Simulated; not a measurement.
Question: AlB2 in space group P6/mmm (No. 191; Al on 1a, B on 2d) is relaxed with DFT-PBE with PAW potentials. What lattice parameters of the conventional cell result?

Answer: a = 3.009 Å, c = 3.280 Å.

Question: Is it a metal or does it have a gap at this level?

Answer: No gap at this level.

Symmetry was held in the PBE relaxation.

Potentials: the later of the program's two PAW sets.
